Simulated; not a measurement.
Ti$_{3}$Al, in the lowest of the structures calculated here: P6₃/mmc (No. 194), hP8, AFLOW prototype A3B_hP8_194_h_c (D0_19, as in Ni3Sn); a = b = 5.747 Å, c = 4.632 Å, α = β = 90.00°, γ = 120.00°; Ti 6h (0.340, 0.170, 0.250); Al 2c (0.333, 0.667, 0.250). Computed with r2SCAN (plane waves to 500 eV, PAW, scalar-relativistic). Element references, the lowest calculated here: Ti (P6/mmm, not the ambient form), Al (Fm-3m).

Total energies (eV/atom, σ → 0; comparable only within this code, potentials and settings):

| phase | E (eV/atom) |
|---|---|
| Ti3Al (P6₃/mmc) | -2013.691 |
| Ti (P6/mmm) | -2504.390 |
| Al (Fm-3m) | -540.413 |
| TiAl (P4/mmm) | -1522.845 |

Question: What is the formation energy of this P6₃/mmc form of Ti3Al from the elements?

Answer: E_f = -2013.691 − [3 × (-2504.390) + 1 × (-540.413)] / 4 = -0.30 eV/atom (-1.2 eV per formula unit).

Question: Is it stable against the other phases calculated?

Answer: Yes: the most favourable decomposition, Ti3Al → TiAl + 2 Ti (TiAl P4/mmm, Ti P6/mmm), costs 0.07 eV/atom.

Question: Over what range of chemical potentials is Ti3Al stable among the phases calculated here? Give the corners of its window as Δμ = μ − μ(element).

Answer: 
```tsv
in equilibrium with	Δμ(Al) (eV)	Δμ(Ti) (eV)
Ti	-1.2	0.0
TiAl	-0.7	-0.1
```

The corners are rounded to 0.1 eV; before rounding, Σ nΔμ at each equals the formation energy, about -1.2 eV per formula unit; the corners carry the error of several atoms' energies, a few 0.01 eV.

Hull of the energies calculated here, no anion corrections, zero temperature, no zero-point energy; an uncalculated phase could lie lower. Energies per atom in the answers are rounded to 0.01 eV/atom. The compounds carry no spin polarisation.
